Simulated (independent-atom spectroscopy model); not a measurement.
**Ca₂MgWO₆: neutron scattering length density**

Material: Ca₂MgWO₆, density 5.29 g/cm³ (from a DFT-relaxed cell). Calculated from tabulated bound coherent scattering lengths (real part) and cross sections, with absorption scaled as 1/v; nuclear scattering only.

Input settings:

```yaml
task: "neutron"
elements: ["Ca", "Mg", "W", "O"]
counts: [2, 1, 1, 6]
density: 5.29   # g/cm^3
wavelength: 0.5   # A
hydrogen: "none present"
```

Wavelength 0.5 Å.

- Scattering length density: 4.51 × 10⁻⁶ Å⁻²
- Critical q: 0.0150 Å⁻¹
- Absorption coefficient: 0.0443 cm⁻¹
- Incoherent coefficient: 0.0150 cm⁻¹
- N × coherent cross section (no crystal structure): 0.311 cm⁻¹
- 1/e length, absorption and incoherent: 169 mm
- X-ray scattering length density at Cu Kα (rₑNΣf₁, Henke): 39.8 × 10⁻⁶ Å⁻²
